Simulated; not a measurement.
An input:

Input:
```yaml
crystal:
  lattice:
    - [0.0, 1.7801490349, 1.7801490349]
    - [1.7801490349, 0.0, 1.7801490349]
    - [1.7801490349, 1.7801490349, 0.0]
  atoms:
    - { symbol: C, position: [0.5, 0.5, 0.5] }
    - { symbol: C, position: [0.75, 0.75, 0.75] }
kpoints:
  mp_grid: { grid: [13, 13, 13] }
  band_path:
    path:
      - [[0.0, 0.0, 0.0], [0.5, 0.0, 0.5], [0.625, 0.25, 0.625]]  # Γ-X-U
      - [[0.375, 0.375, 0.75], [0.0, 0.0, 0.0], [0.5, 0.5, 0.5], [0.5, 0.25, 0.75], [0.5, 0.0, 0.5]]  # K-Γ-L-W-X
      - [VBM, CBM]
    npoints: 18
hamiltonian:
  xc: r2scan
  pseudopotentials: { kind: paw }
scf:
  n_extra_bands: 8
  convergence: { dr2_threshold: 0.0000000001 }
  occupations: { method: fixed }
checkpoint: { write: static.run }
output:
  forces: true
  stress: true
  eigenvalues: true
  cutoff_correction: 700 eV
  dos:
    e_range: [-15.0, 12.0]
    de: 0.05
    nscf_kmesh: { grid: [20, 20, 20] }
    projected: { site_lists: { cell: [C] } }
```

Q: How many symmetry operations and irreducible k-points will the run report?

A: 48 operations, 84 of 2197 k-points.

Q: With a cutoff of 500 eV, how many plane waves at Γ?

A: 283.

It took about 8 core-seconds (a rough figure) on shared server cores.

Space group Fd-3m (diamond). The r²SCAN relaxation kept the symmetry of its start.

Potentials: the later of the program's two PAW sets.

The program is a plane-wave DFT code.
